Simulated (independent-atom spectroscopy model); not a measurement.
## Lu₂FeS₄: electron backscattering and penetration

Material: Lu₂FeS₄, density 5.622 g/cm³ (from a cell in the Crystallography Open Database). Monte Carlo simulation with 6000 electron tracks, free-atom Dirac elastic cross sections and the Joy-Luo stopping power; no straggling, secondaries or channelling.

Beam tilt 0° from the normal.

```
beam (keV)  backscatter coefficient  mean exit energy / beam energy  depth holding 99 % of tracks (nm)  median deposition depth (nm)  radius holding 90 % of exits (nm)
         2                     0.36                            0.71                                 56                            16                                 24
         3                     0.34                            0.71                                 95                            28                                 44
         7                     0.36                            0.73                                320                            97                                160
```

Run: 0.53 s of CPU time on 1 thread of Intel(R) Xeon(R) Processor @ 2.60GHz (shared host), peak memory 0.87 GiB.
